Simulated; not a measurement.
A plane-wave DFT run (scalar-relativistic PAW potentials unless the input names others): input and command.

```yaml
crystal:
  lattice:
    - [-3.6099378027, 3.6099378027, 4.5547264368]
    - [3.6099378027, -3.6099378027, 4.5547264368]
    - [3.6099378027, 3.6099378027, -4.5547264368]
  atoms:
    - { symbol: Xx, position: [0.7398969086, 0.7398969086, 0.0] }
    - { symbol: Ba, position: [0.2601030914, 0.2601030914, 0.0] }
    - { symbol: Te, position: [0.3469413039, 0.8763229783, 0.2232642823] }
    - { symbol: Te, position: [0.8763229783, 0.6530586961, 0.5293816744] }
    - { symbol: Te, position: [0.6530586961, 0.1236770217, 0.7767357178] }
    - { symbol: Te, position: [0.1236770217, 0.3469413039, 0.4706183256] }
basis:
  ecutwfc: 420
kpoints:
  mp_grid: { grid: [8, 8, 8] }
hamiltonian:
  xc: pbe
scf:
  occupations: { method: gaussian, width: 0.05 }
  max_iter: 100
output:
  forces: true
  eigenvalues: true
  stress: true
```

```bash
dft run input.yaml --threads 2 --pin off --max-ram 5120MiB --backend cpu --events-out ev --progress --plain --runs-dir out
```

Task: What is wrong with this input?

Result: The program refuses it, because of an unknown element (crystal.atoms[0].symbol: "Ba" → "Xx"). With the sound run's settings it is accepted.

Abridged log:
```
Error: YAML parse error: error: line 7 column 17: `Xx` is not an element symbol (H … Og, case-exact)
 --> <input>:7:17
  |
5 |     - [3.6099378027, 3.6099378027, -4.5547264368]
6 |   atoms:
7 |     - { symbol: Xx, position: [0.7398969086, 0.7398969086, 0.0] }
  |                 ^ `Xx` is not an element symbol (H … Og, case-exact)
8 |     - { symbol: Ba, position: [0.2601030914, 0.2601030914, 0.0] }
9 |     - { symbol: Te, position: [0.3469413039, 0.8763229783, 0.2232642823] }
  |
```